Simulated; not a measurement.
Li₂Te (anti-fluorite, space group No. 225), the unnamed program at the PBEsol level (PAW): ε∞ = 5.07, cell volume 66.91 Å³. Infrared-active transverse modes:

| ω_TO (cm⁻¹) | oscillator strength S_xx (e²/amu) |
|---|---|
| 259.1 | 0.2977 |

Compute the static dielectric constant.

Each mode adds (4.921e7/V) S/ω²: 3.26. So ε0 = 8.33.

What LO frequency does the Lyddane–Sachs–Teller relation give?

ω_LO = ω_TO √(ε0/ε∞) = 332 cm⁻¹.

Space group Fm-3m (anti-fluorite). The cell was relaxed with PBEsol under the symmetry of its start; of distortions, only those at the zone centre were tested. Spin–orbit coupling is left out wherever it is not named.

Potentials: the later of the program's two PAW sets.
